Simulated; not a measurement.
Question: Mg (hcp (Mg type), P6_3/mmc) is relaxed with PBEsol (plane waves, PAW). What lattice parameters of the conventional cell result?

Answer: a = 3.189 Å, c = 5.108 Å.

The cell was relaxed with PBEsol under the symmetry of its start; of distortions, only those at the zone centre were tested. Axis ratios of metals converge slowly with the k-mesh, so a and c are less sure than the volume.

Potentials: the earlier of the program's two PAW sets. The files were generated under PBE; for other functionals the program regenerates the frozen cores, and for LDA and PBEsol the local potential too.
